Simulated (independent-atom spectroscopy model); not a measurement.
**Photoelectron survey of NdCu₂**

Material: NdCu₂, density 7.879 g/cm³ (from a cell in the Crystallography Open Database). Simulated without chemical shifts from Dirac-Slater cross sections, dipole angular factors and TPP-2M paths; analyser transmission is flat. The TPP-2M gap parameter is set to 0, which shortens the paths if the solid is an insulator. Listed are full shells bound by more than 14 eV, with kinetic energy above 150 eV and area above 1 % of the strongest (a doublet is listed only if both partners pass the cuts on binding and kinetic energy, and then whole if its stronger partner passes 1 %); Auger lines and the 2s levels of N, O and F are left out, and shallow levels are bands in real solids.

Input settings:

```yaml
task: "xps"
elements: ["Nd", "Cu"]
counts: [1, 2]
density: 7.879   # g/cm^3
photon_energy: 1486.7   # eV
source_analyser_angle: 60   # deg
valence_electrons: 31
tpp_gap_parameter: 0.0   # eV
```

Conditions: photon energy 1486.7 eV, 60° between source and analyser.

Peaks as binding energy (eV) (assignment, relative intensity): 21.1 (Nd 5p, 4.4), 37.5 (Nd 5s, 1.5), 75.1 (Cu 3p3/2, 19.6), 77.3 (Cu 3p1/2, 10.2), 120.5 (Nd 4d, 46.5), 122.5 (Cu 3s, 11.5), 224.6 (Nd 4p3/2, 18.4), 243.3 (Nd 4p1/2, 8.7), 319.2 (Nd 4s, 7.2), 932.7 (Cu 2p3/2, 100.0), 952.3 (Cu 2p1/2, 50.3), 980.4 (Nd 3d5/2, 97.0), 1003.3 (Nd 3d3/2, 64.9), 1096.7 (Cu 2s, 27.5).

Task: How do the shares of the listed intensity compare with the atomic fractions?

Result: Nd: 53.1 % of the intensity, 33.3 % of the atoms; Cu: 46.9 % of the intensity, 66.7 % of the atoms. Subshell cross sections and mean free paths differ from peak to peak.
